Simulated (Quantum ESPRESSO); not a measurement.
InGaAs2 is taken in the tetragonal space group P-4m2 (No. 115), Pearson symbol tP4. Cell: a = 4.151 Å, b = 4.151 Å, c = 5.897 Å, α = 90.00°, β = 90.00°, γ = 90.00°. Ga on 1b is surrounded by 4 As at 2.479 Å (tetrahedral). As on 2g sees 2 Ga at 2.479 Å and 2 In at 2.615 Å (tetrahedral). In on 1d is surrounded by 4 As at 2.615 Å (tetrahedral). (Neighbours: up to the widest gap in distance over summed covalent radii, below 1.35, at either atom.)

Cell and atoms were relaxed with PBEsol from Materials Project entry mp-1223781, within its symmetry.

**Question.** What does PBE (stringent potentials; Quantum ESPRESSO, PseudoDojo norm-conserving, 114 Ry, scalar-relativistic) give for the electronic structure near the Fermi level?

**Answer.** At this level the gap is closed or nearly so: along the path the highest valence and lowest conduction bands touch, or overlap by less than 0.6 eV, a zero-gap or semimetallic result; the valence top lies at Γ, the conduction bottom at Γ. Semilocal functionals close the gaps of some narrow-gap semiconductors, so this alone doesn't show that the compound has none. Spin-orbit splittings are left out.

The structure is a Materials Project entry; no match was found in the copy of COD used, and its stability was not checked.
